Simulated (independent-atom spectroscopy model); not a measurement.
Calculated for a thin film: kinematic factor at the mean atomic weight, Rutherford cross section in the laboratory frame with L'Ecuyer screening, area = atoms × cross section. Energy loss, isotope splitting and nuclear resonances are left out, resolution is ideal, and atoms about as light as the ion give no peak. Conditions: 1.5 MeV ⁴He ions, scattering angle 120°.

**Question.** Which composition gives this spectrum?

| energy (keV) | relative intensity |
| --- | --- |
| 695 | 3.5 |
| 1209 | 13.3 |
| 1390 | 20.0 |
| 1416 | 100.0 |

In this model the signal per atom, relative to the largest, is 0.00884 for the peak at 695, 0.0995 for the peak at 1209, 0.599 for the peak at 1390, 1.00 for the peak at 1416.

A. Gd₂Fe₃Bi₃O₁₂
B. Gd₂Fe₄Bi₆O₁₁
C. GdFe₄Bi₃O₁₂
D. GdFe₂BiO₆

**Answer.** C. Assignments: 695 O, 1209 Fe, 1390 Gd, 1416 Bi. Intensity over signal per atom gives O 3.5/0.00884 ≈ 400, Fe 13.3/0.0995 ≈ 130, Gd 20.0/0.599 ≈ 33, Bi 100.0/1.00 ≈ 100, in the ratio 12 : 4 : 1 : 3.
